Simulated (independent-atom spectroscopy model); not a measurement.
## X-ray reflectivity of Nb₂O₅ / CaF₂ / GaN

Calculated: specular X-ray reflectivity by Parratt recursion with Névot-Croce roughness and Henke factors; no beam divergence or background; θ is the grazing angle of incidence, not 2θ. Photon energy 8047.8 eV; layers from the top.

```
layer  density (g/cm³)  thickness (nm)  roughness of its top (nm)
Nb₂O₅             4.23            1.82                       0.49
 CaF₂             2.92            6.33                       0.25
  GaN             6.15       substrate                       0.77
```

(θ (°), log₁₀ R): (0.100, -0.01), (0.150, -0.02), (0.200, -0.03), (0.250, -0.05), (0.300, -0.10), (0.350, -1.20), (0.400, -1.86), (0.450, -1.70), (0.500, -1.72), (0.550, -1.84), (0.600, -2.03), (0.650, -2.28), (0.700, -2.61), (0.750, -3.02), (0.800, -3.46), (0.850, -3.56), (0.900, -3.37), (0.950, -3.23), (1.000, -3.18), (1.050, -3.19), (1.100, -3.27), (1.150, -3.40), (1.200, -3.58), (1.250, -3.79), (1.300, -4.03), (1.350, -4.23), (1.400, -4.33), (1.450, -4.34), (1.500, -4.32), (1.550, -4.32), (1.600, -4.36), (1.650, -4.44), (1.700, -4.56), (1.750, -4.72), (1.800, -4.91), (1.850, -5.12), (1.900, -5.32), (1.950, -5.49), (2.000, -5.61), (2.050, -5.69), (2.100, -5.77), (2.150, -5.87), (2.200, -6.01), (2.250, -6.21), (2.300, -6.48), (2.350, -6.83), (2.400, -7.31), (2.450, -7.77), (2.500, -7.62), (2.550, -7.33)

The reflectivity stays below one half from 0.35° on. Away from its ends the grid shows 4 minima deeper than 0.02 in log₁₀ R, and log₁₀ R is -7.3 at 2.55°.
